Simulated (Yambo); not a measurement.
Yambo run on AlH$_{3}$ (space group R-3c, No. 167). The wavefunctions come from this Quantum ESPRESSO step (LDA, PseudoDojo standard norm-conserving files, scalar-relativistic):

```
&CONTROL
  calculation = 'nscf'
  pseudo_dir = './pseudo'
  outdir = './out'
/
&SYSTEM
  ibrav = 0
  nat = 8
  ntyp = 2
  ecutwfc = 74.0
  ecutrho = 296.0
  occupations = 'fixed'
  force_symmorphic = .true.
  nbnd = 144
/
&ELECTRONS
  conv_thr = 8e-09
  diago_full_acc = .true.
  diago_thr_init = 1e-08
/
ATOMIC_SPECIES
H 1.0080 H.upf
Al 26.9815 Al.upf
CELL_PARAMETERS angstrom
  2.203700138000   1.272306868000   3.903530000000
 -2.203700138000   1.272306868000   3.903530000000
  0.000000000000  -2.544613735000   3.903530000000
ATOMIC_POSITIONS crystal
H   0.382620000000   0.750000000000   0.117380000000
H   0.617380000000   0.250000000000   0.882620000000
H   0.117380000000   0.382620000000   0.750000000000
H   0.882620000000   0.617380000000   0.250000000000
H   0.750000000000   0.117380000000   0.382620000000
H   0.250000000000   0.882620000000   0.617380000000
Al   0.500000000000   0.500000000000   0.500000000000
Al   0.000000000000   0.000000000000   0.000000000000
K_POINTS automatic
4 4 4 0 0 0
```

Yambo input:

```
rim_cut
gw0
dyson
el_el_corr
HF_and_locXC
ppa
em1d
RandQpts= 1000000
RandGvec= 1 Ry
EXXRLvcs= 74 Ry
VXCRLvcs= 296 Ry
Chimod= "HARTREE"
% BndsRnXp
 1 | 143 |
%
NGsBlkXp= 10 Ry
% LongDrXp
 1.0 | 1.0 | 1.0 |
%
PPAPntXp= 27.2114 eV
% GbndRnge
 1 | 143 |
%
GTermKind= "BG"
DysSolver= "n"
ExtendOut
% QPkrange
 1 | 1 | 6 | 7 |
 4 | 4 | 6 | 7 |
%
```

k points by index: 1 = Γ, 4 = (0, 0.25, 0.25).

The o-*.qp file then holds:

```
#    K-point    Band    Eo [eV]    E [eV]    E-Eo [eV]    Vxc [eV]    Vnlxc [eV]    Sc|Eo [eV]    Sc|E [eV]    dSc/dw|Eo [eV]    Re(Z)    Im(Z)
#
    1    6    -0.031226    -1.374617    -1.343390    -11.75885    -15.18133    1.715939    2.079088    -7.355108    0.787215    -0.001589
    1    7    2.161614    2.713470    0.551855    -9.648932    -5.553714    -3.411953    -3.543363    -6.478304    0.807704    -0.001413
    4    6    0.000000    -1.296664    -1.296664    -11.53974    -14.81712    1.633256    1.980717    -7.290978    0.788679    -0.001574
    4    7    4.330900    4.813638    0.482737    -10.15227    -5.832121    -3.716986    -3.837408    -6.786148    0.800390    -0.001558
```
(The two width columns are left out.) Convergence of these settings isn't established.

Geometry of the Materials Project entry, not relaxed at this level.
